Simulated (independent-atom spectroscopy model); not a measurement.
Angle-resolved photoemission from 0.92 nm TiO₂ on Si

Calculated: angle-resolved photoelectron peak ratio of a uniform film on a substrate, with effective attenuation lengths from TPP-2M inelastic mean free paths (nominal band gaps) corrected for elastic scattering by the single-scattering albedo, Dirac-Hartree-Slater cross sections, magic-angle geometry in the dipole approximation. Angles are from the surface normal. Film TiO₂ (4.08 g/cm³) on Si (2.33 g/cm³), photon energy 1253.6 eV, peaks O 1s (film) and Si 2s (substrate).

Attenuation lengths: 1.39 nm for the film peak in the film, 1.99 nm for the substrate peak in the film and 2.33 nm in the substrate.

The ratio is R = R∞·[1 − exp(−d/(L_f cos θ))]/exp(−d/(L_s cos θ)), with L_f and L_s the first two lengths and R∞ = 2.422 the ratio of the bulk signals, which holds the third.

```
emission angle (°)  film/substrate ratio
                 0                  1.86
                10                  1.90
                20                  2.01
                30                  2.21
                40                  2.57
                45                  2.83
                50                  3.20
                55                  3.72
```
